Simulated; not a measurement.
Here is the system:

GaN:
```cif
data_Ga4N4
_chemical_formula_sum 'Ga4 N4'
_space_group_name_H-M_alt 'Fm-3m'
_space_group_IT_number 225
_space_group_name_Hall '-F 4 2 3'
_cell_length_a 4.26815
_cell_length_b 4.26815
_cell_length_c 4.26815
_cell_angle_alpha 90.000
_cell_angle_beta 90.000
_cell_angle_gamma 90.000
loop_
_atom_site_label
_atom_site_type_symbol
_atom_site_symmetry_multiplicity
_atom_site_Wyckoff_symbol
_atom_site_fract_x
_atom_site_fract_y
_atom_site_fract_z
_atom_site_occupancy
Ga1 Ga 4 a 0.00000 0.00000 0.00000 1
N1 N 4 b 0.50000 0.50000 0.50000 1
```
(The calculation used a cell of 2 atoms; values per cell refer to that cell.)

This is the PBE-relaxed structure.

Question: All from DFT-PBE with PAW potentials, unless another level is named. Predict the static dielectric constant ε0 (ions relaxed, cell fixed).

Answer: 73.7.

Question: Next, the electronic dielectric constant ε∞ (DFPT)?

Answer: 8.55.

Question: Predict the Bader charges.

Answer: Ga +1.64, N -1.64 e.

This is a known high-pressure phase of the composition, computed here at zero pressure and temperature. The PBE relaxation kept the symmetry of its start; phonons on a q-mesh show no instability. Spin–orbit coupling is left out wherever it is not named.

Potentials: the later of the program's two PAW sets.
